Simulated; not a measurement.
AlN:
```yaml
crystal:
  lattice:
    - [0.00000, 2.18857, 2.18857]
    - [2.18857, 0.00000, 2.18857]
    - [2.18857, 2.18857, 0.00000]
  atoms:
    - { symbol: Al, position: [0.00000, 0.00000, 0.00000] }
    - { symbol: N, position: [0.25000, 0.25000, 0.25000] }
```

Relaxed with PBEsol. Special points in fractions of this cell's reciprocal vectors: Γ (0.000, 0.000, 0.000); X (0.500, 0.000, 0.500); U (0.625, 0.250, 0.625); K (0.375, 0.375, 0.750); L (0.500, 0.500, 0.500); W (0.500, 0.250, 0.750).

### Question
List the band energies nearest the valence-band maximum at these points for plane-wave PAW PBEsol.

### Answer
In eV from the valence-band maximum; about four levels below and three above (degenerate sets whole), none deeper than 8.9 eV; … stands for higher levels left out; points with the same levels are listed once.

```json
[
 {"k": "Γ", "below": "0.00 0.00 0.00", "above": "4.06 …"},
 {"k": "X", "below": "-4.92 -1.78 -1.78", "above": "3.19 8.44 …"},
 {"k": "U", "below": "-4.27 -3.66 -1.38", "above": "5.04 9.94 …"},
 {"k": "L", "below": "-5.88 -0.48 -0.48", "above": "7.22 9.72 …"},
 {"k": "W", "below": "-3.79 -3.46 -2.72", "above": "5.93 11.23 …"}
]
```

Space group F-43m (zinc blende). Symmetry was held in the PBEsol relaxation.

Potentials: the earlier of the program's two PAW sets. The files were generated under PBE; for other functionals the program regenerates the frozen cores, and for LDA and PBEsol the local potential too.
